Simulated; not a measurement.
## CuNi$_{2}$Ge$_{2}$ in the program, settings compared

The input file (plane waves):

```yaml
crystal:
  lattice:
    - [5.060574, 0.001509, -0.009866]
    - [0.001204, 3.995946, 0.018455]
    - [-0.013432, 0.031504, 6.810149]
  atoms:
    - { symbol: Ge, position: [0.266552, 0.483256, 0.811099] }
    - { symbol: Ge, position: [0.762179, 0.499275, 0.186139] }
    - { symbol: Cu, position: [0.01606, 0.978293, 7.0e-05] }
    - { symbol: Cu, position: [0.495178, 0.981183, 0.998699] }
    - { symbol: Ni, position: [0.248985, 0.505729, 0.157771] }
    - { symbol: Ni, position: [0.764116, 0.530962, 0.839722] }
    - { symbol: Ni, position: [0.99303, 0.502423, 0.501306] }
    - { symbol: Ni, position: [0.493055, 0.510884, 0.496077] }
    - { symbol: Ge, position: [0.255432, 0.013192, 0.373518] }
    - { symbol: Ge, position: [0.760337, 0.991643, 0.623769] }
kpoints:
  mp_grid: { grid: [4, 5, 3], shift: [0.0, 0.5, 0.0] }
magnetization:
  spin_polarized: false
scf:
  occupations: { method: fermi_dirac }
hamiltonian:
  pseudopotentials: { kind: paw }
  xc: r2scan
basis:
  ecutwfc: 500
output:
  forces: true
  stress: true
  eigenvalues: true
```

Run with:

```bash
dft run input.yaml --threads 1 --pin off --max-ram 2560MiB --backend cpu --events-out ev --progress --plain --runs-dir out
```

Origin of the cell: a cell with some sites substituted, so it need not be a known compound.

The smearing width isn't typed, so it takes its default of 0.1 eV.

Output of this run (shortened):

```
SCF iter   1: F=—  HF=-53856.402811 eV  Δρ=2.99e-2  dr2=8.01e-1  dr2_τ=1.82e-1  defer=154
SCF iter   2: F=—  HF=-53856.879827 eV  Δρ=4.19e-2  dr2=1.42e0  dr2_τ=8.24e-3  defer=182
SCF iter   3: F=—  HF=-53856.593341 eV  Δρ=8.20e-3  dr2=6.47e-2  dr2_τ=2.27e-3  defer=182
SCF iter   4: F=—  HF=-53856.585067 eV  Δρ=4.32e-3  dr2=1.69e-2  dr2_τ=9.54e-5  defer=178
SCF iter   5: F=—  HF=-53856.582411 eV  Δρ=1.86e-3  dr2=3.39e-3  dr2_τ=2.05e-5  defer=178
SCF iter   6: F=—  HF=-53856.582350 eV  Δρ=1.05e-3  dr2=9.80e-4  dr2_τ=4.91e-6  defer=178
SCF iter   7: F=—  HF=-53856.582203 eV  Δρ=2.23e-4  dr2=5.89e-5  dr2_τ=7.13e-7  defer=178
SCF iter   8: F=—  HF=-53856.582217 eV  Δρ=6.88e-5  dr2=6.07e-6  dr2_τ=5.55e-8  defer=178
SCF iter   9: F=—  HF=-53856.582217 eV  Δρ=3.99e-5  dr2=1.34e-6  dr2_τ=6.39e-9  defer=178
SCF iter  10: F=-53856.582217 eV  HF=-53856.582217 eV  Δρ=7.74e-6  dr2=4.95e-8  dr2_τ=8.89e-10
SCF 1 converged in 10 iterations: F = -53856.582217 eV  dr2 = 4.95e-8
SCF converged after 10 iterations
Free energy (F): -53856.582217 eV
Harris-Foulkes:  -53856.582217 eV  (|F-HF|=1.73e-8)
Internal energy: -53856.419121 eV  (E = F + TS)
E sigma→0 (E₀):  -53856.500669 eV
Entropy (-TS):   -0.163096 eV (-16.310 meV/atom)
Fermi energy:    14.757703 eV
--- Per-component energies (eV) ---
  E_band       = -2629.840588
  E_kinetic    = 2177.789947
  E_local      = -33535.258463  (includes V_loc(G=0)·N_el)
  E_nonlocal   = 5053.209156
  E_hartree    = 14580.010973
  E_xc         = -756.978034
  E_vxc        = -986.513365  (∫ρ·V_xc dr)
  E_paw        = -18091.217787  (= ΣΔE_a)
  E_vpaw       = -4567.068104  (= ΣTr[D̂ρ^β])
  E_aug_tail   = 0.001291  (compensation charges beyond the density's cutoff)
  E_vtau       = 67.986655  (kinetic-family band-sum trace: ∫τ·v_τ [+ j·A + Jᵃ·Aᵃ] dr)
  E_ewald      = -23277.830652
  E_core_change = -6.145553  (= ΣΔE_core)
  E_smearing   = -0.163096  (= −TS)
  Σ components = -53856.582217   (vs F -53856.582217, Δ=0.00e0)
--- Forces (eV/Å), atoms counted from 1 ---
  atom   1  Ge    -0.203476     0.007447    -0.208426
[… 4 lines left out …]
  atom   6  Ni    -0.109058    -0.950357    -0.360335
  atom   7  Ni     0.294228    -0.201638    -0.078020
  atom   8  Ni     0.266885    -0.096981     0.050432
  atom   9  Ge    -0.048749    -0.297494     0.010880
  atom  10  Ge    -0.101337     0.738455    -0.104235
  max |Σ_I F_I| component: 1.05e-5 eV/Å
--- Stress (GPa, compression-positive) ---
       -7.663159      -0.068541       0.112181
       -0.068541      -9.383023      -0.404232
        0.112181      -0.404233      -7.098268
  P = ⅓ Tr σ = -8.0481 GPa (-80.481 kbar)
```

The same input was run again with these changes:

1. `kpoints.mp_grid.grid` [4, 5, 3] → [1, 2, 1]
2. `kpoints.mp_grid.shift` [0.0, 0.5, 0.0] → [0.5, 0.5, 0.5]; `kpoints.mp_grid.grid` [4, 5, 3] → [2, 2, 2]
3. `scf.occupations.method` fermi_dirac → methfessel_paxton; `scf.occupations.width` default → 0.1; `magnetization` { spin_polarized: false } → { spin_polarized: true } (starts: ferro); typed moments: Ge1 2, Ge2 1, Cu3 2, Cu4 1, Ni5 3, Ni6 3, Ni7 3, Ni8 2, Ge9 3, Ge10 2
4. `scf.occupations` { method: fermi_dirac } → { method: fixed }; `scf.max_iter` default → 60

```json
{"run": "base", "end": "converged", "SCF iterations": "10", "P (GPa)": "-8.05", "max force component (eV/Å)": "0.950", "gap on mesh (eV)": "none", "moment (μB)": "–", "ΔE(σ→0) (meV/atom)": "0"}
{"run": "1", "end": "converged", "SCF iterations": "14", "P (GPa)": "-5.83", "max force component (eV/Å)": "0.828", "gap on mesh (eV)": "–", "moment (μB)": "–", "ΔE(σ→0) (meV/atom)": "301.64"}
{"run": "2", "end": "converged", "SCF iterations": "12", "P (GPa)": "-6.08", "max force component (eV/Å)": "0.845", "gap on mesh (eV)": "–", "moment (μB)": "–", "ΔE(σ→0) (meV/atom)": "88.54"}
{"run": "3", "end": "cut by time", "SCF iterations": "14", "P (GPa)": "–", "max force component (eV/Å)": "–", "gap on mesh (eV)": "–", "moment (μB)": "–", "ΔE(σ→0) (meV/atom)": "–"}
{"run": "4", "end": "converged", "SCF iterations": "18", "P (GPa)": "-6.47", "max force component (eV/Å)": "0.836", "gap on mesh (eV)": "none", "moment (μB)": "–", "ΔE(σ→0) (meV/atom)": "77.73"}
```

Energies are compared only where functional, datasets, charge and starting cell are the same.

Not properties of the system: run 1 (too coarse or loose: `kpoints.mp_grid.grid` = [1, 2, 1]), run 2 (too coarse or loose: `kpoints.mp_grid.grid` = [2, 2, 2]), run 4 (fixed occupations whatever the gap).

Caveats of the base run: no spin polarisation, so a magnetic state may lie lower; the k mesh is coarse if the cell is a metal.

The base run ran for 250 s of wall time on 1 CPU thread(s) of a shared host, from the program's own first density.
